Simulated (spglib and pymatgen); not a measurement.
## TaSe2: a form to analyse

```
CELL_PARAMETERS angstrom
      3.48777     0.00000     0.00000
     -1.74388     3.02050     0.00000
      0.00000     0.00000    26.34931
ATOMIC_POSITIONS crystal
  Ta 0.00000 0.00000 0.00000
  Ta 0.00000 0.00000 0.50000
  Ta 0.00000 0.00000 0.25000
  Ta 0.00000 0.00000 0.75000
  Se 0.33333 0.66667 0.06212
  Se 0.66667 0.33333 0.93788
  Se 0.66667 0.33333 0.56212
  Se 0.33333 0.66667 0.43788
  Se 0.33333 0.66667 0.68707
  Se 0.66667 0.33333 0.31293
  Se 0.66667 0.33333 0.18707
  Se 0.33333 0.66667 0.81293
```

Q: Give the reciprocal lattice vectors (with 2π) and the volume of the Brillouin zone.

A: rows in 1/Å:
```
1.8015  1.0401  0.0000
0.0000  2.0802  0.0000
0.0000  0.0000  0.2385
```

Zone volume 0.8936 Å⁻³.

Q: Reduce the Γ-centred 12×12×1 Monkhorst–Pack mesh by symmetry and time reversal: how many points are left?

A: 19 of 144.

The structure is the DFT-relaxed one (GGA, GGA+U or r2SCAN) of Materials Project entry mp-501. Worked out with spglib and pymatgen to 0.01 Å.
